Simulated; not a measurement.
AlPt (rock salt, Fm-3m), plane-wave PAW PBEsol, all energies at zero smearing, with the estimated change up to a 700 eV cutoff added, with one set of potentials and settings (totals compare only within such a set). Cell of 2 atoms (1 Pt, 1 Al): -12911.045 eV.

```json
[
 {"element": "Pt", "reference phase": "Fm-3m, 1 atoms in the cell", "E (eV/atom)": "-12385.3838"},
 {"element": "Al", "reference phase": "Fm-3m, 1 atoms in the cell", "E (eV/atom)": "-524.5512"}
]
```

Formation energy per atom, worked out: (-12911.045 − 1×(-12385.3838) − 1×(-524.5512))/2 = -0.555 eV/atom (-54 kJ per mol of atoms), at 0 K, without zero-point energy or fitted corrections.

The start of the workflow was typed in or built on a structure type; neither database checked (COD, Materials Project) lists it. Whether it is the stable phase at ambient conditions was not checked. The cell was relaxed with PBEsol under the symmetry of its start; of distortions, only those at the zone centre were tested. The run is not spin-polarised. The references are the lowest solids computed at this level, not always the standard phases. Scalar-relativistic: spin–orbit coupling is off unless named, which matters more the heavier the elements.

Potentials: the earlier of the program's two PAW sets. The files were generated under PBE; for other functionals the program regenerates the frozen cores, and for LDA and PBEsol the local potential too.
